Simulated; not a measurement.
# From formation energies to a reaction energy: Be2BiSb3

The calculation used an electronic-structure code, DFT PBE, scalar-relativistic, plane waves, PAW. All cells share a 420 eV cutoff and Γ-centred k meshes spaced at most about 0.3 Å⁻¹ (about 0.25 or finer for metals, 2π included). No spin polarisation.

The zero of energy is the elements' standard structures at the same level; no fitted shifts are applied.

All energies are static (0 K, no zero-point motion). These runs have no spin–orbit coupling, which can matter for Bi and Sb.

A trial structure of Be2BiSb3 (reached from: CeCo3B2 type (P6/mmm); relaxed: space group P6/mmm (No. 191), a = 6.599 Å, c = 3.654 Å) has a formation energy of 0.508 eV/atom. At its composition the lowest mixture among the elements and 2 reference phases computed alike (others may be missing) consists of these:

| phase | source | ΔE_f (eV/atom) |
| --- | --- | --- |
| Be (solid) | element | 0.000 |
| Sb (solid) | element | -0.002 |
| BiSb (R3m) | Materials Project | -0.008 |

The lowest database cell of Sb (-0.002) lies slightly below the reference, hence the non-zero entry.

Problem. Write the balanced decomposition and find its energy per atom, per formula unit and per mole of formula units.

Solution. Balancing Be, Bi and Sb gives Be2BiSb3 → 2 Be + 2 Sb + BiSb. The left side holds 6 atoms, and the products take 2/6 (Be), 2/6 (Sb) and 2/6 (BiSb) of them. The mixture therefore lies at 2/6 × (0.000) + 2/6 × (-0.002) + 2/6 × (-0.008) = -0.003 eV/atom. The reaction energy is -0.003 − (0.508) = -0.511 eV/atom. Times 6 atoms that is -3.066 eV per Be2BiSb3, and times 96.485 it is -296 kJ per mole of Be2BiSb3. Decomposition is downhill, so the trial structure is unstable against this mixture.
